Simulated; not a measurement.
An input:

Input:
```yaml
crystal:
  lattice:
    - [3.2524418774, 0.0, 0.0]
    - [-1.6262209387, 2.8166972902, 0.0]
    - [0.0, 0.0, 7.4512]
  atoms:
    - { symbol: Ti, position: [0.2802, 0.0, 0.3333333333] }
    - { symbol: Ti, position: [0.0, 0.2802, 0.6666666667] }
    - { symbol: Ti, position: [0.7198, 0.7198, 0.0] }
    - { symbol: C, position: [0.5111, 0.0, 0.8333333333] }
    - { symbol: C, position: [0.0, 0.5111, 0.1666666667] }
    - { symbol: C, position: [0.4889, 0.4889, 0.5] }
kpoints:
  mp_grid: { grid: [8, 8, 4] }
basis: { xc_grid: 2 }
hamiltonian:
  xc: pbesol
  pseudopotentials: { paw: { folder: ./paw }, kind: paw }
scf:
  occupations: { method: gaussian, width: 0.05 }
relax:
  f_tol: 0.02
  max_steps: 150
  cell: {}
output: { eigenvalues: true }
```

### Question
How many symmetry operations and irreducible k-points will the run report?

### Answer
6 operations, 35 of 256 k-points.

### Question
With a cutoff of 420 eV, how many plane waves are there at Γ in the starting cell?

### Answer
1369.

It took very roughly 40 core-seconds on shared server cores.

The start is a made-up, distorted trigonal cell of TiC. The PBEsol relaxation raised its symmetry to R-3m, close to rock salt. The run is not spin-polarised.

Potentials: the earlier of the program's two PAW sets. The files were generated under PBE; for other functionals the program regenerates the frozen cores, and for LDA and PBEsol the local potential too.

The program is a plane-wave DFT code.
